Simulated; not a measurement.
A 4-atom cell of CsLaS2 (R-3m) from a materials database, relaxed with r2SCAN, was run in a PAW code under altered settings. All numbers are computed, without spin polarisation but where a row says otherwise.

```xyz
4
Lattice="2.1686 1.2520 8.0810 -2.1686 1.2520 8.0810 0.0000 -2.5041 8.0810" Properties=species:S:1:pos:R:3 pbc="T T T"
Cs    0.0000    0.0000    0.0000
La    0.0000    0.0000   12.1216
S     0.0000    0.0000    5.5567
S     0.0000    0.0000   18.6865
```

The base run's other keys:
```yaml
kpoints:
  mp_grid: { grid: [4, 4, 4] }
hamiltonian:
  xc: hse06
scf:
  occupations: { method: fixed }
  n_extra_bands: 5
```

It takes 16 iterations with 2559 plane waves at 420 eV and 13 k points, and leaves a mean stress of -0.25 GPa. The gap over this mesh is 3.349 eV. It ran on 4 threads of AMD EPYC (Zen 3) (shared host).

Outcomes, with energy and stress as changes against the base:
```csv
setting,outcome,ΔF (meV/atom),Δ mean stress (GPa),gap on the mesh (eV),iterations,wall time
"PBE hybrid, exx coeff 0.5, unscreened",converged,–,-0.4,5.709,21,86 s
"PBE hybrid, exx coeff 0.75, omega 0.2078 1/Å",converged,–,-0.7,5.279,23,93 s
"PBE hybrid, exx coeff 0.1, omega 0.5 1/Å",converged,–,+0.3,2.636,14,78 s
scf.occupations: methfessel_paxton 0.05,converged,0.0,0.0,3.349,16,77 s
```
A dash marks a value that wasn't obtained or can't be compared. Stress is positive in compression. The base took 97 s.

- PBE hybrid, exx coeff 0.5, unscreened. That is 50 % exact exchange, at all ranges, against HSE06's 25 % screened at 0.208 1/Å. The mean stress moves by -0.4 GPa and the gap on the mesh by +2.360 eV (to 5.709). Totals of different functionals aren't comparable.
- PBE hybrid, exx coeff 0.75, omega 0.2078 1/Å. That is 75 % exact exchange, screened with ω = 0.2078 1/Å, against HSE06's 25 % screened at 0.208 1/Å. The mean stress moves by -0.7 GPa and the gap on the mesh by +1.930 eV (to 5.279). Totals of different functionals aren't comparable.
- PBE hybrid, exx coeff 0.1, omega 0.5 1/Å. That is 10 % exact exchange, screened with ω = 0.5 1/Å, against HSE06's 25 % screened at 0.208 1/Å. The mean stress moves by +0.3 GPa and the gap on the mesh by -0.713 eV (to 2.636). Totals of different functionals aren't comparable.

Within 1 meV an atom, 0.1 GPa and 0.005 eV of the base stay: scf.occupations: methfessel_paxton 0.05.

Spin-orbit coupling is left out.

The stress of a hybrid is loosely converged in these runs.
